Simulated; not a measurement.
A run. Input:

Input:
```yaml
crystal:
  lattice:
    - [0.0, 3.0771532536, 3.0771532536]
    - [3.0771532536, 0.0, 3.0771532536]
    - [3.0771532536, 3.0771532536, 0.0]
  atoms:
    - { symbol: Ag, position: [0.0, 0.0, 0.0] }
    - { symbol: I, position: [0.5, 0.5, 0.5] }
kpoints:
  mp_grid: { grid: [6, 6, 6] }
  band_path:
    path:
      - [[0.0, 0.0, 0.0], [0.5, 0.0, 0.5], [0.625, 0.25, 0.625]]  # Γ-X-U
      - [[0.375, 0.375, 0.75], [0.0, 0.0, 0.0], [0.5, 0.5, 0.5], [0.5, 0.25, 0.75], [0.5, 0.0, 0.5]]  # K-Γ-L-W-X
      - [[0.0, 0.0, 0.5], [0.0, 0.5, 0.5]]
    npoints: 5
hamiltonian:
  xc: hse06
  pseudopotentials: { kind: paw }
scf:
  n_extra_bands: 8
  occupations: { method: fixed }
checkpoint: { write: static.run }
output:
  forces: true
  stress: true
  eigenvalues: true
  dos:
    e_range: [-15.0, 12.0]
    de: 0.05
    projected: { site_lists: { cell: [Ag, I] } }
```

Output (shortened):

```
WARN output.stress: scf.convergence.dr2_threshold = 1e-7 eV (the SCF's general default) is looser than the 2e-10 eV advised for a printed stress (1e-10 eV for …
WARN output.stress: scf.exx.energy_threshold = 1e-6 eV is looser than the 2e-8 eV advised for a stress under a hybrid functional (1e-8 eV for each atom of the …
Pseudopotential: Ag, paw, valence charge 19
Pseudopotential: I, paw, valence charge 17
Functional definition: HSE06
davidson cushion auto → on  (no smearing: the cushion is to keep the highest requested band from converging to the state above it …
Crystal: 2 atoms, lattice volume = 58.274 Å³
Basis set: ecut = 420 eV, 1139 PW (Γ), exchange–correlation on 60×60×60 points (8 copies of the dense FFT grid, shifted against one another)
Bands: 26, of which v1, the nominal top of the filled ones, is band 18 counted from 1 (17 counted from 0)
Symmetry: 48 space group operations
Space group: Fm-3m (ITA 225), of the structure as read, at distance tolerance 3.9e-5 Å
k-points: 16 of 216
SCF iter   1: F=—  HF=-15103.816589 eV  |F-HF|=—  |Δ(HF+E_count)|=         —  Δρ=1.49e-3  dr2=1.26e-3  ethr=1.77e-3  ⟨swp⟩=9.4  Hψ=2003  notcnv=0
preconditioner: auto → none
iter 2 solved again at ethr=2.71e-7 eV; its pass at ethr=3.49e-6 eV (dr2=9.77e-5 eV) is discarded
SCF iter   2: F=—  HF=-15103.816434 eV  |F-HF|=—  |Δ(HF+E_count)|=   1.56e-4  Δρ=4.25e-4  dr2=9.76e-5  ethr=2.71e-7  ⟨swp⟩=2.1  Hψ=2371  notcnv=0
SCF iter   3: F=-15103.816453 eV  HF=-15103.816442 eV  |F-HF|=1.17e-5  |Δ(HF+E_count)|=   7.88e-6  Δρ=1.76e-4  dr2=1.15e-5  ethr=2.71e-7  ⟨swp⟩=3.0  Hψ=1171  notcnv=0
SCF 1 stopped early in 3 iterations: F = -15103.816453 eV  dr2 = 1.15e-5
Crystal: 2 atoms, lattice volume = 58.274 Å³
Exchange kernel: α = 0.2500, screened, ω = 0.2079 Å⁻¹, Wigner–Seitz truncation, v(0) = 1046.8534 eV·Å³, q-mesh 6×6×6, nearest image of the exchange supercell L …
Frozen-core exchange: fock
SCF iter   1: F=—  HF=-15111.986870 eV  |F-HF|=—  |Δ(HF+E_count)|=         —  Δρ=8.28e-3  dr2=4.22e-2  ethr=3.20e-7  ⟨swp⟩=7.0  Hψ=2119  notcnv=0
preconditioner: auto → none
SCF iter   2: F=—  HF=-15111.976835 eV  |F-HF|=—  |Δ(HF+E_count)|=   1.00e-2  Δρ=3.46e-3  dr2=5.57e-3  ethr=3.20e-7  ⟨swp⟩=5.0  Hψ=1639  notcnv=0
SCF iter   3: F=—  HF=-15111.984930 eV  |F-HF|=—  |Δ(HF+E_count)|=   8.09e-3  Δρ=1.86e-3  dr2=1.58e-3  ethr=3.20e-7  ⟨swp⟩=4.1  Hψ=1586  notcnv=0
SCF iter   4: F=—  HF=-15111.984715 eV  |F-HF|=—  |Δ(HF+E_count)|=   2.15e-4  Δρ=7.80e-4  dr2=2.27e-4  ethr=3.20e-7  ⟨swp⟩=3.0  Hψ=1200  notcnv=0
SCF iter   5: F=—  HF=-15111.985049 eV  |F-HF|=—  |Δ(HF+E_count)|=   3.34e-4  Δρ=3.77e-4  dr2=7.26e-5  ethr=3.20e-7  ⟨swp⟩=3.2  Hψ=1117  notcnv=0
SCF iter   6: F=-15111.985031 eV  HF=-15111.985030 eV  |F-HF|=5.95e-8  |Δ(HF+E_count)|=   1.87e-5  Δρ=3.28e-5  dr2=3.79e-6  ethr=1.92e-7  ⟨swp⟩=3.0  Hψ=1027  notcnv=0
SCF 2 stopped early in 6 iterations: F = -15111.985031 eV  dr2 = 3.79e-6
hybrid outer 1: dexx = +1.059e-2 eV, tail = 2.74e-5 eV
Crystal: 2 atoms, lattice volume = 58.274 Å³
Exchange kernel: α = 0.2500, screened, ω = 0.2079 Å⁻¹, Wigner–Seitz truncation, v(0) = 1046.8534 eV·Å³, q-mesh 6×6×6, nearest image of the exchange supercell L …
Frozen-core exchange: fock
SCF iter   1: F=—  HF=-15111.985000 eV  |F-HF|=—  |Δ(HF+E_count)|=         —  Δρ=4.81e-5  dr2=8.86e-7  ethr=3.81e-7  ⟨swp⟩=3.1  Hψ=1053  notcnv=0
preconditioner: auto → none
SCF iter   2: F=—  HF=-15111.985000 eV  |F-HF|=—  |Δ(HF+E_count)|=   1.58e-7  Δρ=1.67e-5  dr2=9.39e-8  ethr=1.83e-9  ⟨swp⟩=3.9  Hψ=1294  notcnv=0
SCF iter   3: F=-15111.985000 eV  HF=-15111.985000 eV  |F-HF|=1.55e-9  |Δ(HF+E_count)|=   1.11e-7  Δρ=3.42e-6  dr2=3.07e-9  ethr=2.22e-10  ⟨swp⟩=3.8  Hψ=1110  notcnv=0  defer=2
SCF 3 converged in 3 iterations: F = -15111.985000 eV  dr2 = 3.07e-9
  Residual-converged pass: ⟨swp⟩=3.0  Hψ=965  notcnv=0  max |occ|·‖R‖ = 2.4e-6 eV (tolerance 2.4e-6 eV)  dr2=3.06e-9  dr2_onsite=9.89e-10  max |Δocc| = 0.0e0
hybrid outer 2: dexx = +2.623e-7 eV, tail = 2.47e-8 eV, Δε = 3.02e-3 eV (about 1.06e-4 eV left of the loop's levels)
NSCF: frozen V_eff on 38 k-points
hybrid SCF converged: 2 outer / 9 inner (+3 warm-up), last move |dexx| = 2.62e-7 eV, tail = 2.47e-8 eV
Stability not checked (fock_operator)
Free energy (F): -15111.985001 eV
Frozen-core exchange: fock
Harris-Foulkes:  -15111.985001 eV  (|F-HF|=1.55e-9)
Internal energy: -15111.985001 eV  (E = F + TS)
E sigma→0 (E₀):  -15111.985001 eV
Fermi energy:    8.191712 eV
--- Per-component energies (eV) ---
  E_band       = -785.012299
  E_kinetic    = 717.698435
  E_local      = -4732.711743  (includes V_loc(G=0)·N_el)
  E_nonlocal   = -6.312561
  E_hartree    = 2261.895477
  E_xc         = -249.355789
  E_vxc        = -286.994705  (∫ρ·V_xc dr)
  E_exx        = -130.430427  (= α·E_x^exact, valence–valence)
  E_paw        = -8661.831390  (= ΣΔE_a)
  E_vpaw       = -739.621833  (= ΣTr[D̂ρ^β])
  E_aug_tail   = 0.000340  (compensation charges beyond the density's cutoff)
  E_ewald      = -4310.000975
  E_core_change = -0.936367  (= ΣΔE_core)
  E_smearing   =  0.000000  (= −TS)
  E_closure    =  0.000000  (closes the sum)
  Σ components = -15111.985001   (vs F -15111.985001, Δ=1.82e-12)
  [band-id]    e_kinetic+e_local+e_nonlocal+2·e_hartree+e_vxc+2·e_exx+e_vpaw+e_augmentation_tail = -785.011967   (vs E_band -785.012299, Δ=3.32e-4)
--- Forces (eV/Å), atoms counted from 1 ---
  atom   1  Ag     0.00000000     0.00000000     0.00000000
  atom   2  I      0.00000000     0.00000000     0.00000000
  max |Σ_I F_I| component: 0.0 eV/Å
--- Stress (GPa, compression-positive) ---
        0.002465       0.000000       0.000000
        0.000000       0.002465       0.000000
        0.000000       0.000000       0.002465
  P = ⅓ Tr σ = 0.0025 GPa (0.025 kbar)
--- Band table (eV; the first three rows and the last of 16) ---
  k-point 0: bands = ["-86.7358", "-48.9601", "-48.9601", "-48.9601", "-38.7292", "-38.7292", "-38.7255", "-38.7255", "-38.7255", "-5.5279", "4.3151", "4.3151", "4.3894", "4.3894", "4.3894", "6.9898", "6.9898", "6.9898", "10.3712", "17.5326", "17.5326", …
  k-point 1: bands = ["-86.7358", "-48.9601", "-48.9601", "-48.9601", "-38.7291", "-38.7291", "-38.7255", "-38.7255", "-38.7255", "-5.3853", "4.0822", "4.0822", "4.2453", "4.4315", "4.4315", "5.9487", "7.3221", "7.3221", "11.6350", "16.0558", "16.8902", …
  k-point 2: bands = ["-86.7358", "-48.9602", "-48.9601", "-48.9601", "-38.7290", "-38.7290", "-38.7254", "-38.7254", "-38.7253", "-5.0693", "3.5020", "3.7084", "3.7084", "4.5302", "4.5302", "5.1918", "7.9098", "7.9098", "12.6961", "15.3697", "15.3697", …
  k-point 15: bands = ["-86.7358", "-48.9600", "-48.9600", "-48.9600", "-38.7291", "-38.7290", "-38.7254", "-38.7253", "-38.7252", "-4.8064", "3.8222", "4.0749", "4.1281", "4.6598", "4.7407", "5.0689", "5.6252", "6.1780", "11.5968", "15.4852", "16.5459", …
```

Cost: around 11 core-minutes (rough) on shared cores.

This is a known high-pressure phase of the composition, computed here at zero pressure and temperature. The cell was relaxed with HSE06 under the symmetry of its start; whether a distortion lowers the energy is not shown. No spin polarisation was allowed. Spin–orbit coupling is left out wherever it is not named.

Potentials: the later of the program's two PAW sets.

The program is a plane-wave DFT code.
